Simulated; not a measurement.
VBr2 (nearly CdI2 type, C2/m), r²SCAN (plane waves, PAW), all energies at zero smearing, with the estimated change up to a 700 eV cutoff added, with one set of potentials and settings (totals compare only within such a set). Cell of 6 atoms (2 V, 4 Br): -17013.370 eV.

| element | reference phase | E (eV/atom) |
|---|---|---|
| V | Im-3m, 1 atoms in the cell | -2917.0669 |
| Br | Cmce, 4 atoms in the cell | -2792.8603 |

Formation energy per atom, worked out: (-17013.370 − 2×(-2917.0669) − 4×(-2792.8603))/6 = -1.299 eV/atom (-125 kJ per mol of atoms), at 0 K, without zero-point energy or fitted corrections.

The workflow started from a Materials Project entry (that database holds measured and hypothetical structures alike); the Crystallography Open Database copy checked does not list it. Whether it is the stable phase at ambient conditions was not checked. The cell lies within 0.15 Å of space group P-3m1 (CdI2 type), so the lower symmetry may be a remainder of the relaxation or due to the spin order. Symmetry was held in the r²SCAN relaxation, as lowered by the spin order; whether a distortion lowers the energy is not shown. The final state is antiferromagnetic, chosen from 4 collinear starts compared on coarse meshes (ties went to the first, and starts can fall back to one state), not a proven ground state. Other orbital occupations within this spin state were not tried. No Hubbard U is applied. A crystal of weakly bound layers computed without a dispersion correction: the cell and the soft elastic constants depend strongly on that. The references are the lowest solids computed at this level, not always the standard phases.

Potentials: the later of the program's two PAW sets.
